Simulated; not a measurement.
An input:

Input:
```yaml
crystal:
  lattice:
    - [2.9800001285, 0.0, 0.0]
    - [-1.4900000642, 2.5807558145, 0.0]
    - [0.0, 0.0, 5.62028]
  atoms:
    - { symbol: Cd, position: [0.3333333333, 0.6666666667, 0.75] }
    - { symbol: Cd, position: [0.6666666667, 0.3333333333, 0.25] }
kpoints:
  mp_grid: { grid: [13, 13, 6] }
hamiltonian:
  xc: r2scan
  dispersion: d4
  pseudopotentials: { paw: { folder: ./paw }, kind: paw }
scf:
  occupations: { method: gaussian, width: 0.1 }
relax:
  f_tol: 0.02
  max_steps: 150
  cell: {}
output: { eigenvalues: true }
```

### Question
How many symmetry operations and irreducible k-points will the run report?

### Answer
24 operations, 84 of 1014 k-points.

### Question
With a cutoff of 500 eV, how many plane waves at Γ?

### Answer
1113.

It took about 50 core-seconds (a rough figure) on shared server cores.

Space group P6_3/mmc (hcp (Mg type)). The cell was relaxed with r²SCAN+D4 under the symmetry of its start. The pairwise dispersion correction was not fitted to metals.

Potentials: the earlier of the program's two PAW sets. The files were generated under PBE; for other functionals the program regenerates the frozen cores, and for LDA and PBEsol the local potential too.

The program is a plane-wave DFT code.
